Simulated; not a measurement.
Zr₃N₄ (space group R-3m)

```xyz
7
Lattice="1.7083 0.9863 8.3353 -1.7083 0.9863 8.3353 0.0000 -1.9725 8.3353" Properties=species:S:1:pos:R:3 pbc="T T T"
Zr     0.0000     0.0000     5.5599
Zr     0.0000     0.0000    19.4460
Zr     0.0000     0.0000     0.0000
N      0.0000     0.0000    15.5435
N      0.0000     0.0000     9.4623
N      0.0000     0.0000    21.6996
N      0.0000     0.0000     3.3062
```

This relaxed cell (volume V₀) is scaled evenly in all directions, its shape held. The atoms relax within the cell's symmetry.

Computed with PBEsol (plane waves to 420 eV, PAW, scalar-relativistic). k mesh 11×11×11 (Γ-centred), Fermi-Dirac smearing 0.05 eV. Compression counts positive. This structure of Zr3N4 comes from the Materials Project and wasn't matched to a measured cell, so whether it has been observed is unchecked; the measured ambient cells at hand have space group No. 220. Zr3N4 is run without spin polarisation. Zr3N4 was relaxed with its symmetry unable to fall.

At one point of the scan the stress tensor (GPa) is:

```
    6.1      0.0      0.0
    0.0      6.1      0.0
    0.0      0.0      4.7
```

Question: Which point is it?
A. V/V₀ = 0.952
B. V/V₀ = 0.976
C. V/V₀ = 0.988
D. V/V₀ = 0.964

Answer: B, V/V₀ = 0.976

(Under strain, the slope of the energy per volume gives the stress and its curvature an elastic modulus.)
